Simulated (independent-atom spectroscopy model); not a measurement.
**Photoelectron survey of Fe₃Mo₃C**

Material: Fe₃Mo₃C, density 9.167 g/cm³ (from a DFT-relaxed cell). Simulated survey. Each area is atoms × Dirac-Hartree-Slater cross section × dipole angular factor (unpolarised light) × TPP-2M mean free path, with flat transmission and tabulated elemental binding energies, so there are no chemical shifts. The TPP-2M gap parameter is set to 0, which shortens the paths if the solid is an insulator. At this photon energy non-dipole terms are ignored and TPP-2M is extrapolated. Listed are full shells bound by more than 14 eV, with kinetic energy above 150 eV and area above 1 % of the strongest (a doublet is listed only if both partners pass the cuts on binding and kinetic energy, and then whole if its stronger partner passes 1 %); Auger lines and the 2s levels of N, O and F are left out, and shallow levels are bands in real solids.

Conditions: photon energy 9251.7 eV, 90° between source and analyser.

Peaks as binding energy (eV) (assignment, relative intensity): 35.5 (Mo 4p3/2, 2.0), 37.6 (Mo 4p1/2, 1.1), 52.7 (Fe 3p, 1.4), 63.2 (Mo 4s, 3.0), 91.3 (Fe 3s, 3.4), 227.9 (Mo 3d5/2, 1.6), 231.1 (Mo 3d3/2, 1.2), 394.0 (Mo 3p3/2, 13.5), 411.6 (Mo 3p1/2, 7.6), 506.3 (Mo 3s, 16.9), 706.8 (Fe 2p3/2, 6.9), 719.9 (Fe 2p1/2, 3.7), 844.6 (Fe 2s, 22.0), 2520.0 (Mo 2p3/2, 71.2), 2625.0 (Mo 2p1/2, 40.0), 2866.0 (Mo 2s, 72.6), 7112.0 (Fe 1s, 100.0).

Task: How do the shares of the listed intensity compare with the atomic fractions?

Result: Mo: 62.7 % of the intensity, 42.9 % of the atoms; Fe: 37.3 % of the intensity, 42.9 % of the atoms. Subshell cross sections and mean free paths differ from peak to peak. No peak is listed for C (not excited, outside the range or under the cut).
